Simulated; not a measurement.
Unnamed-code input:

Unnamed-code input:
```yaml
crystal:
  lattice:
    - [0.5249517329, 0.2822694742, -6.787510812]
    - [0.4639168214, -6.6944289153, 0.0]
    - [-6.7053570992, 0.0, 0.0]
  atoms:
    - { symbol: Mo, position: [0.5907858252, 0.4586400345, 0.7632250326] }
    - { symbol: Mo, position: [0.4092141748, 0.5413599655, 0.2367749674] }
    - { symbol: Mo, position: [0.4478179905, 0.7623806505, 0.5844587457] }
    - { symbol: Mo, position: [0.5521820095, 0.2376193495, 0.4155412543] }
    - { symbol: Ru, position: [0.7619182011, 0.5891305656, 0.4495853066] }
    - { symbol: Ru, position: [0.2380817989, 0.4108694344, 0.5504146934] }
    - { symbol: Se, position: [0.7833686876, 0.7868210219, 0.7769243406] }
    - { symbol: Se, position: [0.2166313124, 0.2131789781, 0.2230756594] }
    - { symbol: Se, position: [0.8828033853, 0.2847652689, 0.6223153678] }
    - { symbol: Se, position: [0.1171966147, 0.7152347311, 0.3776846322] }
    - { symbol: Se, position: [0.2716499961, 0.6265302015, 0.8703336087] }
    - { symbol: Se, position: [0.7283500039, 0.3734697985, 0.1296663913] }
    - { symbol: Se, position: [0.6187325972, 0.8689808038, 0.2695315184] }
    - { symbol: Se, position: [0.3812674028, 0.1310191962, 0.7304684816] }
kpoints:
  mp_grid: { grid: [4, 4, 4] }
hamiltonian:
  xc: r2scan
  pseudopotentials: { kind: paw }
scf:
  occupations: { method: gaussian, width: 0.01 }
relax:
  f_tol: 0.01
  max_steps: 60
  cell: { stress_tol: 0.008 }
output: { eigenvalues: true }
```

Output (shortened):

```
Relaxation: its limit of steps is 60 (relax.max_steps)
Pseudopotentials: kind: paw
Pseudopotential: Mo, paw, valence charge 14
Pseudopotential: Ru, paw, valence charge 16
Pseudopotential: Se, paw, valence charge 16
Functional definition: r2SCAN
Crystal: 14 atoms, lattice volume = 304.681 Å³
Basis set: ecut = 500 eV, 7753 PW (Γ), exchange–correlation on 200×200×200 points (64 copies of the dense FFT grid, shifted against one another)
Bands: 130, of which v1, the nominal top of the filled ones, is band 108 counted from 1 (107 counted from 0)
Symmetry: 2 space group operations
Space group: P-1 (ITA 2), of the structure as read, at distance tolerance 6.7e-5 Å
k-points: 36 of 64
PAW frozen core: Mo, regenerated for the run's functional
PAW frozen core: Ru, regenerated for the run's functional
PAW frozen core: Se, regenerated for the run's functional
Initial wavefunctions: pseudopotential atomic-orbital guess
Eigensolver: davidson
Functional: x = r2scan, c = r2scan; τ floored in thin density (d = 2e-4 eV/Å³)
all-band conjugate gradients solve this SCF's bands
SCF 1 converged in 11 iterations: F = -75486.257337 eV  dr2 = 4.56e-8
relax step   1: F+E_penalty+E_count = -75486.25733698 eV  Δ(F+E_penalty+E_count) = +0.000e0 eV  max|allowed force component| = 3.732e-3 eV/Å  Δτ_max = 0.0000 Å  P = -0.002 GPa  Ω = 304.681 Å³  (11 SCF iters, dr2 threshold 1.00e-7 eV, accepted)
density extrapolation: transplant  |δρ|_rms = 4.216e-2 e/Å³  SAD shift = 1.326e-2 e/Å³
Crystal: 14 atoms, lattice volume = 304.746 Å³
Basis set: ecut = 500 eV, 7749 PW (Γ), exchange–correlation on 200×200×200 points (64 copies of the dense FFT grid, shifted against one another)
Initial density: handed on by an earlier stage of this run
Initial wavefunctions: those handed on with the density
SCF 2 converged in 10 iterations: F = -75486.257373 eV  dr2 = 3.07e-10
relax step   2: F+E_penalty+E_count = -75486.25737277 eV  Δ(F+E_penalty+E_count) = -3.580e-5 eV  max|allowed force component| = 3.444e-3 eV/Å  Δτ_max = 0.0030 Å  P = +0.002 GPa  Ω = 304.746 Å³  energy of the carried Pulay correction = -1.231e-5 eV  (10 SCF …
density extrapolation: transplant  |δρ|_rms = 4.216e-2 e/Å³  SAD shift = 4.280e-3 e/Å³
Crystal: 14 atoms, lattice volume = 304.728 Å³
Basis set: ecut = 500 eV, 7745 PW (Γ), exchange–correlation on 200×200×200 points (64 copies of the dense FFT grid, shifted against one another)
SCF 3 converged in 8 iterations: F = -75486.257379 eV  dr2 = 5.68e-10
relax step   3: F+E_penalty+E_count = -75486.25737937 eV  Δ(F+E_penalty+E_count) = -6.599e-6 eV  max|allowed force component| = 3.643e-3 eV/Å  Δτ_max = 0.0010 Å  P = -0.002 GPa  Ω = 304.728 Å³  energy of the carried Pulay correction = -8.660e-6 eV  (8 SCF …
density extrapolation: transplant  |δρ|_rms = 4.216e-2 e/Å³  SAD shift = 1.515e-3 e/Å³
Crystal: 14 atoms, lattice volume = 304.730 Å³
Basis set: ecut = 500 eV, 7747 PW (Γ), exchange–correlation on 200×200×200 points (64 copies of the dense FFT grid, shifted against one another)
SCF 4 converged in 8 iterations: F = -75486.257383 eV  dr2 = 8.49e-11
relax step   4: F+E_penalty+E_count = -75486.25738263 eV  Δ(F+E_penalty+E_count) = -3.252e-6 eV  max|allowed force component| = 4.123e-4 eV/Å  Δτ_max = 0.0003 Å  P = +0.000 GPa  Ω = 304.730 Å³  energy of the carried Pulay correction = -8.965e-6 eV  (8 SCF …
Crystal: 14 atoms, lattice volume = 304.730 Å³
Initial wavefunctions: pseudopotential atomic-orbital guess (no wavefunctions were taken with the density)
SCF 5 converged in 8 iterations: F = -75486.257382 eV  dr2 = 7.96e-13
relax step   5: F+E_penalty+E_count = -75486.25738205 eV  Δ(F+E_penalty+E_count) = +5.762e-7 eV  max|allowed force component| = 4.093e-4 eV/Å  Δτ_max = 0.0000 Å  P = +0.000 GPa  Ω = 304.730 Å³  stress off target by 1.35e-3 GPa  SCF on the basis re-selected at …
SCF converged after 8 iterations
Stability not checked: this state was not tested for a lower state beside it, because too few of the mixer's solves of this state at the end of the SCF gave a …
Free energy (F): -75486.257382 eV
Harris-Foulkes:  -75486.257382 eV  (|F-HF|=0.00e0)
Internal energy: -75486.257382 eV  (E = F + TS)
E sigma→0 (E₀):  -75486.257382 eV
Fermi energy:    11.309409 eV
--- Per-component energies (eV) ---
  E_band       = -4138.688685
  E_kinetic    = 3747.665326
  E_local      = -32403.933109  (includes V_loc(G=0)·N_el)
  E_nonlocal   = -3499.425821
  E_hartree    = 14832.265376
  E_xc         = -1870.988468
  E_vxc        = -2406.907025  (∫ρ·V_xc dr)
  E_paw        = -35231.626920  (= ΣΔE_a)
  E_vpaw       = 612.774813  (= ΣTr[D̂ρ^β])
  E_aug_tail   = -0.001484  (compensation charges beyond the density's cutoff)
  E_vtau       = 146.607832  (kinetic-family band-sum trace: ∫τ·v_τ [+ j·A + Jᵃ·Aᵃ] dr)
  E_ewald      = -21044.587395
  E_core_change = -15.624888  (= ΣΔE_core)
  E_smearing   =  0.000000  (= −TS)
  E_closure    =  0.000000  (closes the sum)
  Σ components = -75486.257382   (vs F -75486.257382, Δ=0.00e0)
--- Forces (eV/Å), atoms counted from 1 ---
  atom   1  Mo    -0.00009344     0.00007412     0.00038660
  atom   2  Mo     0.00009344    -0.00007412    -0.00038660
  atom   3  Mo     0.00026419    -0.00034495    -0.00040930
  atom   4  Mo    -0.00026419     0.00034495     0.00040930
  atom   5  Ru    -0.00012133    -0.00025245     0.00020616
  atom   6  Ru     0.00012133     0.00025245    -0.00020616
  atom   7  Se     0.00005659     0.00002146     0.00002461
  atom   8  Se    -0.00005659    -0.00002146    -0.00002461
  atom   9  Se    -0.00001044     0.00002757     0.00005602
  atom  10  Se     0.00001044    -0.00002757    -0.00005602
  atom  11  Se     0.00003664     0.00006792    -0.00012464
  atom  12  Se    -0.00003664    -0.00006792     0.00012464
  atom  13  Se    -0.00024428     0.00008223     0.00014903
  atom  14  Se     0.00024428    -0.00008223    -0.00014903
  max |Σ_I F_I| component: 0.00e0 eV/Å
--- Stress (GPa, compression-positive) ---
       -0.000047       0.000114       0.000258
        0.000115       0.000502       0.000786
        0.000258       0.000786       0.000528
  P = ⅓ Tr σ = 0.0003 GPa (0.003 kbar)
  The stress holds the Pulay correction. Without it, at fixed plane waves, as pw.x and ABINIT print it: P = -0.0305 GPa
  The stress includes an estimate of the error left by incomplete SCF convergence (largest component 0.0000 GPa).
--- Band table (eV; the first three rows and the last of 36) ---
  k-point 0: bands = ["-63.9421", "-63.9409", "-51.9551", "-51.8706", "-51.8520", "-51.7734", "-37.5324", "-37.5323", "-37.5281", "-37.5278", "-37.5226", "-37.5222", "-37.5208", "-37.5206", "-37.5159", "-37.5158", "-37.5096", "-37.5096", "-37.5040", …
  k-point 1: bands = ["-63.9421", "-63.9409", "-51.9545", "-51.8711", "-51.8527", "-51.7727", "-37.5324", "-37.5323", "-37.5281", "-37.5278", "-37.5226", "-37.5222", "-37.5208", "-37.5206", "-37.5159", "-37.5158", "-37.5096", "-37.5096", "-37.5040", …
  k-point 2: bands = ["-63.9421", "-63.9409", "-51.9538", "-51.8717", "-51.8534", "-51.7721", "-37.5324", "-37.5323", "-37.5281", "-37.5278", "-37.5226", "-37.5222", "-37.5208", "-37.5207", "-37.5159", "-37.5158", "-37.5097", "-37.5096", "-37.5040", …
  k-point 35: bands = ["-63.9416", "-63.9413", "-51.9525", "-51.8731", "-51.8545", "-51.7709", "-37.5324", "-37.5323", "-37.5281", "-37.5277", "-37.5226", "-37.5222", "-37.5208", "-37.5206", "-37.5159", "-37.5158", "-37.5096", "-37.5096", "-37.5040", …
  band table: 130 of 130 bands, residual norms ≤ 1.0e-3 eV
--- Relaxed structure (4 steps of the walk, 4 accepted, 1 SCFs on fresh bases) ---
  F+E_penalty+E_count = -75486.25738205 eV   max|allowed force component| = 4.093e-4 eV/Å   (the final SCF, on the basis selected at the relaxed cell)
to start a new deck from the relaxed geometry:
  cell:  # Å, volume = 304.7298 Å³
    - [0.5225884913011102, 0.28623492404861567, -6.789001818937011]
    - [0.46675874448939186, -6.69392481823013, 0.00431335347166517]
    - [-6.705655090308727, 0.0028259118610746876, -0.002240164553272316]
  atoms:
    - { symbol: Mo, position: [0.5906949304713282, 0.4588314234955963, 0.7631825437241064] }
    - { symbol: Mo, position: [0.4093050695286717, 0.5411685765044035, 0.23681745627589335] }
    - { symbol: Mo, position: [0.44791745001417677, 0.7623939910679836, 0.5845703676098183] }
    - { symbol: Mo, position: [0.552082549985823, 0.23760600893201614, 0.4154296323901816] }
    - { symbol: Ru, position: [0.7618819584143887, 0.5892653497134087, 0.4495278908018918] }
    - { symbol: Ru, position: [0.2381180415856107, 0.41073465028659123, 0.5504721091981082] }
    - { symbol: Se, position: [0.7833769489168666, 0.7872698648659785, 0.7768701919226739] }
    - { symbol: Se, position: [0.2166230510831334, 0.21273013513402145, 0.22312980807732632] }
    - { symbol: Se, position: [0.882565105153409, 0.28514981341199785, 0.6220400733716562] }
    - { symbol: Se, position: [0.11743489484659068, 0.7148501865880023, 0.3779599266283436] }
    - { symbol: Se, position: [0.27171587700474836, 0.6264694472333682, 0.8705754226637288] }
    - { symbol: Se, position: [0.7282841229952514, 0.3735305527666315, 0.12942457733627116] }
    - { symbol: Se, position: [0.618931352357374, 0.8689589770459671, 0.26962847905777515] }
    - { symbol: Se, position: [0.3810686476426257, 0.13104102295403278, 0.730371520942225] }
```

Cost: roughly 22 core-minutes on shared cores.

The first step of the workflow began from a Materials Project structure, measured or hypothetical; the Crystallography Open Database copy checked does not list it. Entries of such low symmetry are often ordered models of mixed-site phases. Whether it is the stable phase at ambient conditions was not checked. The cell was relaxed with r²SCAN under the symmetry of its start; whether a distortion lowers the energy is not shown. No spin polarisation was allowed. Scalar-relativistic: spin–orbit coupling is off unless named, which matters more the heavier the elements.

Potentials: the later of the program's two PAW sets.

The unnamed code is a plane-wave DFT program.
